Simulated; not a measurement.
SrSnO3:
```
SrSnO3
1.0
    4.10677     0.00000     0.00000
    0.00000     4.10677     0.00000
    0.00000     0.00000     4.10677
Sr Sn O
1 1 3
Direct
  0.50000   0.50000   0.50000
  0.00000   0.00000   0.00000
  0.50000   0.00000   0.00000
  0.00000   0.50000   0.00000
  0.00000   0.00000   0.50000
```

Tensor components refer to the Cartesian frame of this cell.

Q: Give the high-frequency dielectric tensor and the Born effective charge tensors of the independent atoms from DFPT, plane-wave PAW PBE.

A: 
ε∞:
```
4.43  0.00  0.00
0.00  4.43  0.00
0.00  0.00  4.43
```
Z* of atom 1 (Sr), rows: field, columns: displacement, in e:
```
2.58  0.00  0.00
0.00  2.58  0.00
0.00  0.00  2.58
```
Z* of atom 2 (Sn), rows: field, columns: displacement, in e:
```
4.32  0.00  0.00
0.00  4.32  0.00
0.00  0.00  4.32
```
Z* of atom 3 (O), rows: field, columns: displacement, in e:
```
-3.43   0.00   0.00
 0.00  -1.74   0.00
 0.00   0.00  -1.74
```

Static charges for comparison (Bader): Sr1 +1.61, Sn2 +2.48, O3 -1.36 e. Born charges measure polarisation by displacement and can exceed these by far.

Space group Pm-3m (cubic perovskite). The first step of the workflow began from a Materials Project structure, measured or hypothetical; the Crystallography Open Database files this formula in space group No. 221, but the cells were not matched. Whether it is the stable phase at ambient conditions was not checked. The PBE relaxation kept the symmetry of its start. At this level the phase is dynamically unstable (imaginary phonons). Spin–orbit coupling is left out wherever it is not named.

Potentials: the later of the program's two PAW sets.
